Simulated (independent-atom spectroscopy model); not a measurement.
Calculated by the mixture rule from the Elam, Ravel and Sieber tables (narrow beam). Densities come from database cells, mostly DFT-relaxed, and some compounds are hypothetical. Photon energy 200 keV.

Q: Order these materials by narrow-beam half-value layer (mm), smallest first.
A. Co₄TeO₈ (5.25 g/cm³)
B. Zr₅OsIr₂ (10.916 g/cm³)
C. KAlMo₂O₈ (3.181 g/cm³)
D. La₄MgCo (5.956 g/cm³)
E. TlCuPS₃ (4.649 g/cm³)

A: B (1.11), E (2.62), D (3.01), A (6.87), C (11.9).
